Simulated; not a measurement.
Input:

Input:
```yaml
crystal:
  lattice:
    - [4.1213565334, 0.0, 0.0]
    - [0.0, 4.1213565334, 0.0]
    - [0.0, 0.0, 4.1213565334]
  atoms:
    - { symbol: Ba, position: [0.0, 0.0, 0.0] }
    - { symbol: Sn, position: [0.5, 0.5, 0.5] }
    - { symbol: O, position: [0.0, 0.5, 0.5] }
    - { symbol: O, position: [0.5, 0.5, 0.0] }
    - { symbol: O, position: [0.5, 0.0, 0.5] }
kpoints:
  mp_grid: { grid: [5, 5, 5] }
hamiltonian:
  xc: hse06
  pseudopotentials: { kind: paw }
scf:
  occupations: { method: fixed }
checkpoint: { read: static.run }
output: { bader: true, populations: true }
```

Output (shortened):

```
WARN checkpoint.read: basis.xc_grid differs: saved 2, current 1 (points along each axis for each point of the dense box …
WARN checkpoint.read: where the exact-exchange loop starts from the saved orbitals it accepts no state on its first cycle, because this run solves another …
Pseudopotential: Ba, paw, valence charge 10
Pseudopotential: Sn, paw, valence charge 14
Pseudopotential: O, paw, valence charge 6
Functional definition: HSE06
davidson cushion auto → on  (no smearing: the cushion is to keep the highest requested band from converging to the state above it …
Crystal: 5 atoms, lattice volume = 70.004 Å³
Basis set: ecut = 420 eV, 1357 PW (Γ)
Bands: 26, of which v1, the nominal top of the filled ones, is band 21 counted from 1 (20 counted from 0)
Symmetry: 48 space group operations
Space group: Pm-3m (ITA 221), of the structure as read, at distance tolerance 4.1e-5 Å
k-points: 10 of 125
Exchange kernel: α = 0.2500, screened, ω = 0.2079 Å⁻¹, Wigner–Seitz truncation, v(0) = 1045.7879 eV·Å³, q-mesh 5×5×5, nearest image of the exchange supercell L …
Frozen-core exchange: fock
iter 1 solved again at ethr=1.85e-10 eV; its pass at ethr=1.00e-1 eV (dr2=7.79e-8 eV) is discarded
SCF iter   1: F=—  HF=-13687.981602 eV  |F-HF|=—  |Δ(HF+E_count)|=         —  Δρ=2.87e-5  dr2=5.98e-7  ethr=1.85e-10  ⟨swp⟩=6.2  Hψ=1506  notcnv=0
preconditioner: auto → none
SCF iter   2: F=—  HF=-13687.981601 eV  |F-HF|=—  |Δ(HF+E_count)|=   1.67e-7  Δρ=1.31e-5  dr2=8.59e-7  ethr=1.85e-10  ⟨swp⟩=5.2  Hψ=1002  notcnv=0
SCF iter   3: F=—  HF=-13687.981616 eV  |F-HF|=—  |Δ(HF+E_count)|=   1.43e-5  Δρ=2.78e-5  dr2=4.48e-7  ethr=1.85e-10  ⟨swp⟩=4.8  Hψ=1047  notcnv=0
iter 4 solved again at ethr=6.84e-12 eV; its pass at ethr=1.85e-10 eV (dr2=2.87e-9 eV) is discarded
SCF iter   4: F=-13687.981616 eV  HF=-13687.981616 eV  |F-HF|=7.88e-10  |Δ(HF+E_count)|=   1.51e-7  Δρ=3.14e-6  dr2=5.65e-9  ethr=6.84e-12  ⟨swp⟩=3.6  Hψ=1559  notcnv=0
SCF 1 converged in 4 iterations: F = -13687.981616 eV  dr2 = 5.65e-9
hybrid outer 1: dexx = +6.255e-9 eV, tail = 1.40e-8 eV
Crystal: 5 atoms, lattice volume = 70.004 Å³
Exchange kernel: α = 0.2500, screened, ω = 0.2079 Å⁻¹, Wigner–Seitz truncation, v(0) = 1045.7879 eV·Å³, q-mesh 5×5×5, nearest image of the exchange supercell L …
Frozen-core exchange: fock
SCF iter   1: F=—  HF=-13687.981616 eV  |F-HF|=—  |Δ(HF+E_count)|=         —  Δρ=3.90e-6  dr2=5.83e-9  ethr=2.38e-9  ⟨swp⟩=2.0  Hψ=580  notcnv=0
preconditioner: auto → none
SCF iter   2: F=-13687.981616 eV  HF=-13687.981616 eV  |F-HF|=3.27e-10  |Δ(HF+E_count)|=   1.43e-9  Δρ=1.88e-6  dr2=1.12e-9  ethr=1.37e-11  ⟨swp⟩=4.1  Hψ=657  notcnv=0  defer=1
SCF 2 converged in 2 iterations: F = -13687.981616 eV  dr2 = 1.12e-9
hybrid outer 2: dexx = +3.523e-10 eV, tail = 2.60e-9 eV, Δε = 7.62e-5 eV (about 5.30e-5 eV left of the loop's levels)
hybrid SCF converged: 2 outer / 6 inner (+0 warm-up), last move |dexx| = 3.52e-10 eV, tail = 2.60e-9 eV
Stability not checked (fock_operator)
Free energy (F): -13687.981616 eV
Frozen-core exchange: fock
Harris-Foulkes:  -13687.981616 eV  (|F-HF|=3.27e-10)
Internal energy: -13687.981616 eV  (E = F + TS)
E sigma→0 (E₀):  -13687.981616 eV
Fermi energy:    8.897555 eV
--- Per-component energies (eV) ---
  E_band       = -95.282163
  E_kinetic    = 890.878197
  E_local      = -2060.672805  (includes V_loc(G=0)·N_el)
  E_nonlocal   = 167.735278
  E_hartree    = 1010.643388
  E_xc         = -613.045885
  E_vxc        = -411.308832  (∫ρ·V_xc dr)
  E_exx        = -114.756011  (= α·E_x^exact, valence–valence)
  E_paw        = -9903.433617  (= ΣΔE_a)
  E_vpaw       = -473.696627  (= ΣTr[D̂ρ^β])
  E_aug_tail   = 0.007367  (compensation charges beyond the density's cutoff)
  E_ewald      = -3065.368193
  E_core_change = 0.030666  (= ΣΔE_core)
  E_smearing   =  0.000000  (= −TS)
  E_closure    = 0.000000  (closes the sum)
  Σ components = -13687.981616   (vs F -13687.981616, Δ=0.00e0)
  [band-id]    e_kinetic+e_local+e_nonlocal+2·e_hartree+e_vxc+2·e_exx+e_vpaw+e_augmentation_tail = -95.282670   (vs E_band -95.282163, Δ=-5.07e-4)
--- Band table (eV; the first three rows and the last of 10) ---
  k-point 0: bands = ["-17.1176", "-13.0637", "-13.0637", "-12.0985", "-12.0985", "-12.0985", "-10.1281", "-7.0775", "-7.0775", "-1.3324", "-1.3324", "-1.3324", "4.4352", "4.4352", "4.4352", "7.8736", "7.8736", "7.8736", "8.5797", "8.5797", "8.5797", "11.6288", "15.6139"]
  k-point 1: bands = ["-17.0843", "-13.0622", "-12.9515", "-12.1058", "-12.1058", "-12.0983", "-10.0581", "-7.5953", "-7.0697", "-1.2467", "-1.2467", "-1.1672", "4.3880", "4.3880", "4.4270", "7.6302", "7.7757", "7.7757", "7.8148", "8.4301", "8.4301", "12.9962", "16.2369"]
  k-point 2: bands = ["-17.0289", "-13.0599", "-12.7667", "-12.1176", "-12.1176", "-12.0979", "-9.7131", "-8.6207", "-7.0571", "-1.0989", "-1.0989", "-0.9576", "4.2708", "4.2708", "4.5387", "6.8695", "7.2804", "7.7798", "7.7798", "8.0894", "8.0894", "15.3547", "17.3398"]
  k-point 9: bands = ["-16.9148", "-12.4985", "-12.4985", "-12.1377", "-12.1377", "-12.1346", "-9.1585", "-8.7859", "-8.7859", "-1.6831", "-1.6831", "-1.5439", "0.2877", "7.0942", "7.3900", "7.3900", "8.0715", "8.0715", "8.8222", "8.8222", "8.8976", "16.2504", "16.6552"]
  guard bands above this table: 3 of the run's 26 bands. The solve was not asked for them (output.publish_guard_bands: true or output.eigenvalues …
--- Löwdin populations: 5 sites ---
  site symbol       q [e]
     0     Ba      8.1411
     1     Sn     12.3507
     2      O      7.0307
     3      O      7.0307
     4      O      7.0307
  spilling = 0.009911 (of n_electrons = 42.000000)
--- Bader charges: 5 sites ---
  site symbol  charge [e]  shift [e]
     0     Ba      1.6012     0.0000
     1     Sn      2.5991     0.0162
     2      O     -1.4001     0.0054
     3      O     -1.4001     0.0054
     4      O     -1.4001     0.0054
  shift: an alarm, by how much a part of what the PAW files miss would move the charge. Where it is large, compare
  with a run on PAW files of another source; a small one proves nothing
  estimated error of the sums over rays = 2.9e-4 e
```

Cost: very roughly 70 core-seconds on shared cores.

Symmetry was held in the HSE06 relaxation. Scalar-relativistic: spin–orbit coupling is off unless named, which matters more the heavier the elements.

Potentials: the later of the program's two PAW sets.

The program is a plane-wave DFT code.
